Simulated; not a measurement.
# MgTl, first-principles data

MgTl:
```cif
data_MgTl
_chemical_formula_sum 'Mg1 Tl1'
_space_group_name_H-M_alt 'P 1'
_space_group_IT_number 1
_cell_length_a 3.69458
_cell_length_b 3.69458
_cell_length_c 3.69458
_cell_angle_alpha 90.000
_cell_angle_beta 90.000
_cell_angle_gamma 90.000
loop_
_space_group_symop_operation_xyz
  'x, y, z'
loop_
_atom_site_label
_atom_site_type_symbol
_atom_site_fract_x
_atom_site_fract_y
_atom_site_fract_z
_atom_site_occupancy
Mg1 Mg 0.00000 0.00000 0.00000 1
Tl1 Tl 0.50000 0.50000 0.50000 1
```

Space group Pm-3m (No. 221), CsCl type; conventional cell a = b = c = 3.695 Å, α = β = γ = 90.00°.

Method: the unnamed program at the PBE level (PAW). Structure relaxed to zero pressure with the same functional. Other levels are named where they apply.

Cell and energy:

```yaml
volume_per_atom: 25.22 Å³
density: 7.53 g/cm³
Formation energy from the elements (no fitted shifts): -0.038 eV/atom
```

Electronic structure:

```yaml
electronic_character: metallic (no gap)
Density of states at the Fermi level: 0.38 states/eV per atom (mean over ±0.08 eV)
Gap with spin–orbit coupling: none (metallic)
```

Mechanics:

```yaml
Bulk modulus (Birch–Murnaghan fit): 329 kbar
Pressure derivative B′: 5.1
Elastic constants (relaxed ions, GPa): C11 = 41.1, C12 = 28.3, C44 = 8.0
mechanical_stability: stable (all eigenvalues of C positive)
hill_bulk_and_shear_moduli: 32.6 and 7.3 GPa
Young's modulus: 20.3 GPa
Poisson's ratio: 0.40
debye_temperature_from_the_elastic_constants: 113 K
```

Phonons:

```yaml
highest_zone_centre_frequency: 137 cm^-1
zone_centre_stability: no imaginary mode at Γ
```

Charges:

```yaml
bader_charges: Mg +1.20, Tl -1.20 e
```

The first step of the workflow began from a Materials Project structure, measured or hypothetical; the Crystallography Open Database files this formula in space group No. 221, but the cells were not matched. Whether it is the stable phase at ambient conditions was not checked. Symmetry was held in the PBE relaxation. As this level gives no gap, shear constants depend on the k-mesh and smearing (Fermi–Dirac, 0.1 eV here). As this level gives no gap, phonon frequencies hold no LO–TO term and depend on the k-mesh and smearing (Fermi–Dirac, 0.1 eV here). The references are the lowest solids computed at this level, not always the standard phases. Scalar-relativistic: spin–orbit coupling is off unless named, which matters more the heavier the elements.

Potentials: the later of the program's two PAW sets.
